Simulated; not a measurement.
From formation energies to a reaction energy: La2SiF

Level of theory: DFT PBE, scalar-relativistic, plane waves, PAW. All cells share a 420 eV cutoff and Γ-centred k meshes spaced at most about 0.3 Å⁻¹ (about 0.25 or finer for metals, 2π included). No spin polarisation.

Energies over the elements count from the elements' standard structures at the same level (F₂ as a molecule), with no fitted energy shifts.

Temperature and zero-point effects are left out. In La2SiF P-6m2 an odd number of electrons in the primitive cell allows no gap without spin; a larger cell or a magnetic state could open one. A magnetic state wasn't ruled out in cells without spin, among them La2SiF P-6m2.

A trial structure of La2SiF (reached from: Co2SbAs type (P-6m2); relaxed: space group P-6m2 (No. 187), a = 4.160 Å, c = 6.939 Å) has a formation energy of -1.412 eV/atom. At its composition the lowest mixture among the elements and 7 reference phases computed alike (others may be missing) consists of these:

```csv
phase,source,ΔE_f (eV/atom)
LaF3 (P-3c1),Materials Project,-4.139
La5Si3 (I4/mcm),Materials Project,-0.602
```

Problem. Write the balanced decomposition and find its energy per atom, per formula unit and per mole of formula units.

Solution. Balancing La, Si and F gives 3 La2SiF → LaF3 + La5Si3. The left side holds 12 atoms, and the products take 4/12 (LaF3) and 8/12 (La5Si3) of them. The mixture therefore lies at 4/12 × (-4.139) + 8/12 × (-0.602) = -1.781 eV/atom. The reaction energy is -1.781 − (-1.412) = -0.369 eV/atom. Times 4 atoms that is -1.476 eV per La2SiF, and times 96.485 it is -142 kJ per mole of La2SiF. Decomposition is downhill, so the trial structure is unstable against this mixture.
